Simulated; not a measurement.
YN:
```cif
data_N4Y4
_chemical_formula_sum 'Y4 N4'
_space_group_name_H-M_alt 'P63/mmc'
_space_group_IT_number 194
_space_group_name_Hall '-P 6c 2c'
_cell_length_a 3.42098
_cell_length_b 3.42098
_cell_length_c 11.61002
_cell_angle_alpha 90.000
_cell_angle_beta 90.000
_cell_angle_gamma 120.000
loop_
_atom_site_label
_atom_site_type_symbol
_atom_site_symmetry_multiplicity
_atom_site_Wyckoff_symbol
_atom_site_fract_x
_atom_site_fract_y
_atom_site_fract_z
_atom_site_occupancy
Y1 Y 4 f 0.33333 0.66667 0.12204 1
N1 N 2 a 0.00000 0.00000 0.00000 1
N2 N 2 d 0.66667 0.33333 0.25000 1
```

Relaxed at zero pressure with HSE06 in a plane-wave PAW code.

Question: The volume is lowered by 6 % and shape and atoms relax at that volume. What pressure results, and how do the axes share the change?

Answer: 11.5 GPa; a -2.1 %, b -2.1 %, c -1.9 %; the energy rises by 30 meV/atom.

Question: Give the new structure.

Answer: 
Space group P6₃/mmc (No. 194); a = 3.350 Å, b = 3.350 Å, c = 11.384 Å, α = 90.00°, β = 90.00°, γ = 120.00°

```
atom  site  symmetry       x       y       z
----  ----  --------  ------  ------  ------
Y       4f       3m.  0.3333  0.6667  0.1224
N       2a      -3m.  0.0000  0.0000  0.0000
N       2d      -6m2  0.6667  0.3333  0.2500
```

The phase is kept; no other phase was compared at this pressure.

Space group P6_3/mmc. The cell is a constructed one: a structure type filled with these elements; the Crystallography Open Database copy checked does not list it. COD files the formula under space group No. 225, so this cell is another polymorph or a model. Its standing as an ambient phase is unchecked. Symmetry was held in the HSE06 relaxation; its stability against distortions is not shown here. No spin polarisation was allowed.

Potentials: the later of the program's two PAW sets.
